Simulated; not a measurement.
## SrSi2Ag2 under strain

Theory: DFT r2SCAN, scalar-relativistic, plane waves, PAW. Run with 500 eV cutoff, 8×8×4 k-mesh, Gaussian smearing of 0.10 eV, no spin polarisation.

The relaxed crystal:

```yaml
crystal:
  lattice:
    - [4.38616, 0.00000, 0.00000]
    - [0.00000, 4.38616, 0.00000]
    - [0.00000, 0.00000, 10.50004]
  atoms:
    - { symbol: Sr, position: [0.00000, 0.00000, 0.00000] }
    - { symbol: Sr, position: [0.50000, 0.50000, 0.50000] }
    - { symbol: Si, position: [0.00000, 0.00000, 0.38916] }
    - { symbol: Si, position: [0.50000, 0.50000, 0.11084] }
    - { symbol: Si, position: [0.50000, 0.50000, 0.88916] }
    - { symbol: Si, position: [0.00000, 0.00000, 0.61084] }
    - { symbol: Ag, position: [0.00000, 0.50000, 0.25000] }
    - { symbol: Ag, position: [0.50000, 0.00000, 0.25000] }
    - { symbol: Ag, position: [0.50000, 0.00000, 0.75000] }
    - { symbol: Ag, position: [0.00000, 0.50000, 0.75000] }
```

Deformation: biaxial strain in the a-b plane, with the length and tilt of c and the atoms relaxed, all within the symmetry that the strain leaves. Energies are extrapolated to zero smearing.

| strain (%) | ΔE (meV/atom) | a (Å) | b (Å) | c (Å) |
| --- | --- | --- | --- | --- |
| -4.0 | 29.3 | 4.211 | 4.211 | 10.819 |
| -2.0 | 7.1 | 4.298 | 4.298 | 10.660 |
| +0.0 | 0.0 | 4.386 | 4.386 | 10.500 |
| +2.0 | 5.1 | 4.474 | 4.474 | 10.316 |
| +4.0 | 21.0 | 4.562 | 4.562 | 10.160 |

(1) What stiffness (1/V) d²E/dε² at zero strain does a cubic fit over all points give?

(2) How does the free axis c answer a small strain?

## Answers

(1) A cubic fit gives (1/V) d²E/dε² = 250 GPa at zero strain (twice the biaxial modulus).

(2) Between the innermost points its strain is -0.82 times the applied one.

Cost: 5 runs of about 26 core-minutes in all, on Arm Neoverse V1 (shared hosts).